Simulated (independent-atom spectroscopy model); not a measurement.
**X-ray reflectivity of ZnSe / W / MgO / GaAs**

Calculated: specular X-ray reflectivity by Parratt recursion with Névot-Croce roughness and Henke factors; no beam divergence or background; θ is the grazing angle of incidence, not 2θ. Photon energy 10000 eV; layers from the top.

```
layer  density (g/cm³)  thickness (nm)  roughness of its top (nm)
 ZnSe             4.63            6.57                       0.29
    W            17.82            46.7                       0.55
  MgO             3.52            15.2                       0.75
 GaAs             5.32       substrate                       0.82
```

| θ (°) | log₁₀ R |
| --- | --- |
| 0.06 | -0.01 |
| 0.07 | -0.02 |
| 0.08 | -0.02 |
| 0.09 | -0.02 |
| 0.1 | -0.03 |
| 0.11 | -0.03 |
| 0.12 | -0.03 |
| 0.13 | -0.03 |
| 0.14 | -0.04 |
| 0.15 | -0.04 |
| 0.16 | -0.04 |
| 0.17 | -0.05 |
| 0.18 | -0.05 |
| 0.19 | -0.06 |
| 0.2 | -0.06 |
| 0.21 | -0.07 |
| 0.22 | -0.07 |
| 0.23 | -0.08 |
| 0.24 | -0.08 |
| 0.25 | -0.09 |
| 0.26 | -0.10 |
| 0.27 | -0.11 |
| 0.28 | -0.12 |
| 0.29 | -0.13 |
| 0.3 | -0.14 |
| 0.31 | -0.15 |
| 0.32 | -0.17 |
| 0.33 | -0.18 |
| 0.34 | -0.20 |
| 0.35 | -0.22 |
| 0.36 | -0.24 |
| 0.37 | -0.26 |
| 0.38 | -0.29 |
| 0.39 | -0.33 |
| 0.4 | -0.38 |
| 0.41 | -0.49 |
| 0.42 | -0.64 |
| 0.43 | -0.79 |
| 0.44 | -0.96 |
| 0.45 | -0.95 |
| 0.46 | -1.05 |
| 0.47 | -1.26 |
| 0.48 | -1.20 |
| 0.49 | -1.13 |
| 0.5 | -1.25 |
| 0.51 | -1.48 |
| 0.52 | -1.46 |
| 0.53 | -1.31 |
| 0.54 | -1.32 |
| 0.55 | -1.50 |

The reflectivity stays below one half from 0.39° on. Away from its ends the grid shows 2 minima deeper than 0.02 in log₁₀ R, and log₁₀ R is -1.5 at 0.55°.
